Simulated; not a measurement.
Co$_{7}$W$_{6}$:
```
CELL_PARAMETERS angstrom
      2.37603     1.37180     8.52435
     -2.37603     1.37180     8.52435
      0.00000    -2.74360     8.52435
ATOMIC_POSITIONS crystal
  Co 0.00000 0.00000 0.00000
  Co 0.09192 0.09192 0.58849
  Co 0.90808 0.90808 0.41151
  Co 0.58849 0.09192 0.09192
  Co 0.41151 0.90808 0.90808
  Co 0.09192 0.58849 0.09192
  Co 0.90808 0.41151 0.90808
  W  0.16709 0.16709 0.16709
  W  0.83291 0.83291 0.83291
  W  0.34680 0.34680 0.34680
  W  0.65320 0.65320 0.65320
  W  0.45153 0.45153 0.45153
  W  0.54847 0.54847 0.54847
```
The run is spin-polarised; directions of the spins, atom by atom: ↑ ↑ ↑ ↑ ↑ ↑ ↑ 0 0 0 0 0 0.

Relaxed with r²SCAN. Special points in fractions of this cell's reciprocal vectors: Γ (0.000, 0.000, 0.000); T (0.500, 0.500, 0.500); H2 (0.816, 0.184, 0.500); H0 (0.500, -0.184, 0.184); L (0.500, 0.000, 0.000); S0 (0.342, -0.342, 0.000); S2 (0.658, 0.000, 0.342); F (0.500, 0.000, 0.500).

Task: List the band energies nearest the Fermi level at these points for plane-wave PAW r²SCAN.

Result: In eV from the Fermi level; about four levels below and three above (degenerate sets whole), none deeper than 8.9 eV; points with the same levels are listed once.

```
k                       below                above
----  -----------------------  -------------------
Γ ↑   -0.30 -0.30 -0.10 -0.10  0.25 0.25 0.30 0.30
T ↑   -0.36 -0.36 -0.08 -0.08       0.25 0.25 0.29
H2 ↑  -0.79 -0.48 -0.42 -0.01       0.20 0.27 0.44
L ↑   -0.76 -0.69 -0.66 -0.37       0.14 0.22 0.40
S0 ↑  -0.68 -0.53 -0.44 -0.05       0.19 0.39 0.44
F ↑   -0.56 -0.53 -0.21 -0.18       0.46 0.52 0.71
Γ ↓   -0.38 -0.38 -0.20 -0.20       0.17 0.19 0.19
T ↓   -0.63 -0.63 -0.31 -0.31  0.01 0.01 0.10 0.10
H2 ↓  -0.58 -0.47 -0.45 -0.27  0.18 0.30 0.56 0.56
L ↓   -0.19 -0.18 -0.12 -0.03       0.00 0.11 0.13
S0 ↓  -0.58 -0.50 -0.43 -0.25       0.12 0.34 0.57
F ↓   -0.51 -0.39 -0.20 -0.17       0.03 0.09 0.10
```

Space group R-3m. The start of the workflow was typed in or built on a structure type; neither database checked (COD, Materials Project) lists it. Its standing as an ambient phase is unchecked. Symmetry was held in the r²SCAN relaxation; whether a distortion lowers the energy is not shown. The final state is ferromagnetic, not a proven ground state. Other orbital occupations within this spin state were not tried. Spin–orbit coupling is left out wherever it is not named.

Potentials: the earlier of the program's two PAW sets.
